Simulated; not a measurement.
Here is the system:

NaNiO$_{2}$:
```
NaNiO2
1.0
    2.66701     1.41167     0.00000
   -2.66701     1.41167     0.00000
   -1.97750     0.00000     5.18966
Na Ni O
1 1 2
Direct
  0.50000   0.50000   0.50000
  0.00000   0.00000   0.00000
  0.28648   0.71352   0.80362
  0.71352   0.28648   0.19638
```
The run started spin-polarised and ended ferromagnetic.

This is the r²SCAN-relaxed structure. Tensor components refer to the Cartesian frame of this cell.

Problem. All from r²SCAN in a plane-wave PAW code, unless another level is named. Estimate the hole effective mass.

Solution. 0.60, 2.5, 10.0 mₑ (principal values).

Problem. Next, the electron effective mass?

Solution. 0.74, 0.85, 1.7 mₑ (principal values).

Problem. Give the smallest direct gap on the standard path.

Solution. 0.63 eV.

Problem. What about the weight of the conduction-edge state by species (Voronoi cells)?

Solution. Ni 55 %, O 40 %, Na 5 %.

Problem. And the weight of the valence-edge state by species (Voronoi cells)?

Solution. O 56 %, Ni 43 %.

Problem. Give the valence-band maximum.

Solution. at A (k = 0.000, 0.000, 0.500).

Space group C2/m. The workflow started from a Materials Project entry (that database holds measured and hypothetical structures alike); the Crystallography Open Database files this formula in space group No. 12, but the cells were not matched. Its standing as an ambient phase is unchecked. The cell was relaxed with r²SCAN under the symmetry of its start; its stability against distortions is not shown here. The final state is ferromagnetic, chosen from 4 collinear starts compared on coarse meshes (ties went to the first, and starts can fall back to one state), not a proven ground state. Other orbital occupations within this spin state were not tried. No Hubbard U is applied.

Potentials: the later of the program's two PAW sets.
